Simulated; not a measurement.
Relaxed-ion elastic tensor of OsC (zinc blende, F-43m) in GPa (Voigt order), PBEsol (plane waves, PAW); density 14.11 g/cm³, 11.90 Å³ per atom.

```
  343    294    294    0.0    0.0    0.0
  294    343    294    0.0    0.0    0.0
  294    294    343    0.0    0.0    0.0
  0.0    0.0    0.0  -30.1    0.0    0.0
  0.0    0.0    0.0    0.0  -30.1    0.0
  0.0    0.0    0.0    0.0    0.0  -30.1
```

Problem. Is the crystal mechanically stable?

Solution. No: the smallest eigenvalue of C is -30.1 GPa.

The start of the workflow was typed in or built on a structure type; neither database checked (COD, Materials Project) lists it. Its standing as an ambient phase is unchecked. The PBEsol relaxation kept the symmetry of its start. At this level the phase is mechanically unstable. No spin polarisation was allowed. Its formation energy is positive at this level, so the cell may be metastable or incomplete. Spin–orbit coupling is left out wherever it is not named.

Potentials: the earlier of the program's two PAW sets. The files were generated under PBE; for other functionals the program regenerates the frozen cores, and for LDA and PBEsol the local potential too.
